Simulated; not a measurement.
LiAt (space group P6_3/mmc, from a cell of LiI)

Computed with an electronic-structure code (plane waves, PAW, 600 eV cutoff): PBEsol, scalar-relativistic, no spin polarisation, Γ-centred 6×6×4 mesh, 0.05 eV Gaussian smearing. The datasets are the program's generated set soft_2.

```xyz
4
Lattice="4.3000 0.0000 0.0000 -2.1500 3.7239 0.0000 0.0000 0.0000 7.0602" Properties=species:S:1:pos:R:3 pbc="T T T"
At    0.0000    2.4826    1.7650
At    2.1500    1.2413    5.2951
Li    0.0000    0.0000    0.0000
Li    0.0000    0.0000    3.5301
```

This is a trial structure made by placing the elements on a prototype's sites, so it needn't be the stable form.

The cell above was scaled in volume, and shape and atoms were relaxed at each volume within its symmetry. Energies are counted from the cell above.

The cell is relaxed to zero pressure at this level.

| V (Å³/atom) | ΔE (meV/atom) | P (GPa) | gap on the mesh (eV) |
| --- | --- | --- | --- |
| 27.13 | 3.2 | 0.94 | 2.91 |
| 27.70 | 0.8 | 0.45 | 2.85 |
| 28.26 | 0.0 | 0.00 | 2.80 |
| 28.83 | 0.7 | -0.40 | 2.75 |
| 29.39 | 2.7 | -0.75 | 2.70 |

Problem. What do the points give for the equilibrium volume, the bulk modulus and its pressure derivative (third-order Birch–Murnaghan)?

Solution. V0 = 28.27 Å³/atom, B0 = 21 GPa, B0′ = 4.5.

B0·V0 = 21.0 GPa × 28.27 Å³ = 3.71 eV/atom sets the scale: near the minimum ΔE ≈ ½ B0 V0 x², with x = V/V0 − 1, and a pressure of 0.21 GPa squeezes the volume by about 1 %. At the ends of the curve: x = −4.0 % predicts 3.0 meV/atom and the run gives 3.2; x = +4.0 % predicts 2.9 meV/atom and the run gives 2.7. Compression costs more and expansion less than the parabola says, since the crystal stiffens as it shrinks; B0′ measures that.

Semilocal functionals underestimate band gaps, commonly by a third or more. Spin–orbit coupling, which matters for such heavy elements, is left out. The cutoff lies a little under the one recommended for one of the datasets.

Wall times with 4 atoms in the input, where recorded: PBEsol fixed-volume relaxation (4 runs), 3.1 to 3.5 s each; PBEsol single point, 9 s. They ran on 4 threads (processor not recorded). Launch command: `dft run input.yaml --threads 4 --pin off --max-ram 4096MiB --backend cpu --events-out ev --progress --plain --runs-dir out`. This isn't a like-for-like benchmark. The program was a development build.
